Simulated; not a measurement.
According to the unnamed program at the LDA level (PAW), SnS in the orthorhombic phase (Cmcm; Sn on 4c, S on 4c) relaxes to a = 4.004 Å, b = 11.177 Å, c = 4.004 Å. Against the elements it lies at -0.49 eV/atom, with no fitted shifts.

Electronic character: no gap, with almost no states at the Fermi level (zero-gap or semimetallic).

The bulk modulus is 45.7 GPa. Bader charges are Sn +0.93, S -0.93 e.

The workflow started from a Materials Project entry (that database holds measured and hypothetical structures alike); the Crystallography Open Database files this formula in space group No. 63, but the cells were not matched. It is not the phase usual at ambient conditions (space group No. 62). The LDA relaxation kept the symmetry of its start; its stability against distortions is not shown here. A crystal of weakly bound layers computed without a dispersion correction: the cell and the soft elastic constants depend strongly on that. The references are the lowest solids computed at this level, not always the standard phases. Scalar-relativistic: spin–orbit coupling is off unless named, which matters more the heavier the elements.

Potentials: the later of the program's two PAW sets.
